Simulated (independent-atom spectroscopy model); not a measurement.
**X-ray reflectivity of GaAs / Al₂O₃**

Calculated: specular X-ray reflectivity by Parratt recursion with Névot-Croce roughness and Henke factors; no beam divergence or background; θ is the grazing angle of incidence, not 2θ. Photon energy 6930.3 eV; layers from the top.

| layer | density (g/cm³) | thickness (nm) | roughness of its top (nm) |
| --- | --- | --- | --- |
| GaAs | 4.63 | 11.5 | 0.33 |
| Al₂O₃ | 3.95 | substrate | 0.98 |

```csv
θ (°),log₁₀ R
0.1,-0.01
0.15,-0.02
0.2,-0.02
0.25,-0.04
0.3,-0.06
0.35,-0.56
0.4,-1.03
0.45,-1.37
0.5,-1.65
0.55,-1.89
0.6,-2.10
0.65,-2.26
0.7,-2.40
0.75,-2.52
0.8,-2.65
0.85,-2.77
0.9,-2.90
0.95,-3.02
1,-3.12
1.05,-3.22
1.1,-3.30
1.15,-3.38
1.2,-3.46
1.25,-3.55
1.3,-3.63
1.35,-3.72
1.4,-3.79
1.45,-3.87
1.5,-3.94
1.55,-4.00
1.6,-4.07
1.65,-4.13
1.7,-4.20
1.75,-4.26
1.8,-4.33
1.85,-4.39
1.9,-4.45
1.95,-4.51
2,-4.57
2.05,-4.62
```

The reflectivity stays below one half from 0.35° on. Away from its ends the grid shows no minima deeper than 0.02 in log₁₀ R, and log₁₀ R is -4.6 at 2.05°.
